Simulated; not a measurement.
# How far is this LiAg3Cl3 from the hull?

All numbers below come from DFT PBE, scalar-relativistic, plane waves, PAW. All cells share a 420 eV cutoff and Γ-centred k meshes spaced at most about 0.3 Å⁻¹ (about 0.25 or finer for metals, 2π included). No spin polarisation.

The zero of energy is the elements' standard structures at the same level (Cl₂ as a molecule); no fitted shifts are applied.

These are static total energies at zero pressure. In LiAg3Cl3 Pm an odd number of electrons in the primitive cell allows no gap without spin; a larger cell or a magnetic state could open one. A magnetic state wasn't ruled out in cells without spin, among them LiAg3Cl3 Pm.

The competitors are the elements and 8 reference phases of this chemical system (from databases or known types: Ag2Cl3, AgCl, Li3Ag, Li3Ag2, Li8Ag5, LiAg, LiAg3, LiCl), relaxed at the same level; other known phases may be missing.

The candidate was reached from: 6-connected net, two elements spread over the vertices, guests in its cages.

```xyz
7
Lattice="6.9152 0.0000 0.0000 0.0000 3.3825 0.0000 -3.3699 0.0000 6.1620" Properties=species:S:1:pos:R:3 pbc="T T T"
Li    3.0550    1.6912    1.3674
Ag    6.4639    1.6912    0.6803
Ag    1.8880    1.6912    4.3325
Ag    4.2193    0.0000    4.7561
Cl   -0.6452    1.6912    5.2011
Cl    4.7166    0.0000    2.0001
Cl    1.3406    0.0000    2.2030
```

Problem. Is it stable, and against what?

Solution. Not stable. Its formation energy is -0.699 eV/atom. The lowest competing mixture at this composition is this:

```json
{"phase": "Ag", "space group": "-", "source": "element", "share of atoms": "0.1429", "ΔE_f (eV/atom)": "-0.0048"}
{"phase": "AgCl", "space group": "Fm-3m (No. 225)", "source": "textbook type", "share of atoms": "0.5714", "ΔE_f (eV/atom)": "-0.452"}
{"phase": "LiCl", "space group": "P6_3mc (No. 186)", "source": "Materials Project", "share of atoms": "0.2857", "ΔE_f (eV/atom)": "-1.878"}
```

The lowest database cell of Ag (-0.0048) lies slightly below the reference, hence the non-zero entry.

The mixture lies at -0.796 eV/atom, and the candidate lies 97 meV/atom above it (96 meV/atom from unrounded values). The candidate matches no cell in the subsets of the Crystallography Open Database and the Materials Project at hand. It is metastable at best. Whether it is a true minimum wasn't tested by phonons.
